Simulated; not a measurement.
**Ca₇SnN₆: 119Sn Mössbauer parameters**

Cell: a Materials Project structure (computed, not necessarily an observed phase), taken as it stands.

Space group Ibam (No. 72); a = 6.3807, b = 11.8485, c = 12.7763 Å.

| site | Wyckoff | site symmetry | x | y | z |
| --- | --- | --- | --- | --- | --- |
| Ca1 | 8j | ..m | 0.2157 | 0.4524 | 0.5000 |
| Ca5 | 16k | 1 | 0.3771 | 0.2776 | 0.1267 |
| Ca13 | 4b | 222 | 0.0000 | 0.5000 | 0.2500 |
| Sn | 4a | 222 | 0.0000 | 0.0000 | 0.7500 |
| N17 | 16k | 1 | 0.2973 | 0.3855 | 0.3236 |
| N25 | 8j | ..m | 0.1208 | 0.3483 | 0.0000 |

One atom of each set is listed; the run and its k-mesh use a cell of 28 atoms with edges of 9.28, 9.28, 9.28 Å.

Method: Kohn–Sham DFT, r2SCAN, plane waves and PAW, scalar-relativistic, 500 eV cutoff, Γ-centred 5×5×5 k-points, Fermi–Dirac smearing 0.02 eV.

Isomer shifts (against SnO₂) follow from the electron density at the nucleus, δ = α(ρ − ρ₀), with α = 0.093 mm s⁻¹ a₀³ and ρ₀ = 183072.84 a₀⁻³ from a line fitted to 8 measured compounds at this level of theory (rms miss 0.14 mm/s). ΔE_Q = ½eQV_zz(1 + η²/3)^½ with Q = -0.132 b for the 23.9 keV state.

Task: What would the 119Sn spectrum's parameters be?

Result: 

```csv
site,atoms,first shell,ρ − ρ₀ (a₀⁻³),δ (mm/s),ΔE_Q (mm/s),η
Sn,2,4 N at 2.10 Å,10.4,0.96,-0.87,0.27
```

The shift of Sn is between ionic Sn(IV) and covalent tin.

Without spin–orbit coupling (the program notes it for Sn) the gradients can shift by some per cent, and by up to a factor of two, as the program warns. With these PAW files V_zz is typically within 2 to 3 % of all-electron values, but misses above 10 % occur on Sn.

Time and hardware: the run behind this (28 atoms in its input) took 5.7 min (wall time) on 2 threads of Intel Xeon at 2.5 GHz (Skylake/Cascade Lake), with a peak memory of 3.5 GiB. Launch command: `dft run input.yaml --threads 2 --pin off --max-ram 5120MiB --backend cpu --events-out ev --progress --plain --runs-dir out`. The host was shared with other jobs. The program was a development build.
